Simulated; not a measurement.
Ce (nearly fcc (Cu type)) at seven volumes, PBEsol in a plane-wave PAW code, shape and atoms relaxed at each. One row is withheld.

| V (Å³/atom) | P (GPa) |
|---|---|
| 21.825 | 5.84 |
| 22.545 | 3.51 |
| 23.264 | 1.58 |
| 23.984 | -0.04 |
| 24.703 | -1.40 |
| 25.423 | ? |
| 26.142 | -3.51 |

Problem. Fit the shown pressures and predict the withheld one.

Solution. P = (3/2)B₀(x^(7/2) − x^(5/2))[1 + (3/4)(B′ − 4)(x − 1)] with x = (V₀/V)^(2/3). Least squares on the six rows gives V₀ = 23.963 Å³/atom, B₀ = 49.7 GPa, B′ = 4.85. At V = 25.423, x = 0.9613 and P = -2.55 GPa. The run itself gave -2.53 GPa.

The relaxed cells are nearly fcc (Cu type): their space group is found as I4/mmm at four of the volumes and as C2/m at the other three. The cell lies within 0.08 Å of space group Fm-3m (fcc (Cu type)), so the lower symmetry may be a remainder of the relaxation. The cell was relaxed with PBEsol under the symmetry of its start. No spin polarisation was allowed. The 4f shell is in the valence. No Hubbard U is applied. Spin–orbit coupling is left out wherever it is not named.

Potentials: the later of the program's two PAW sets.
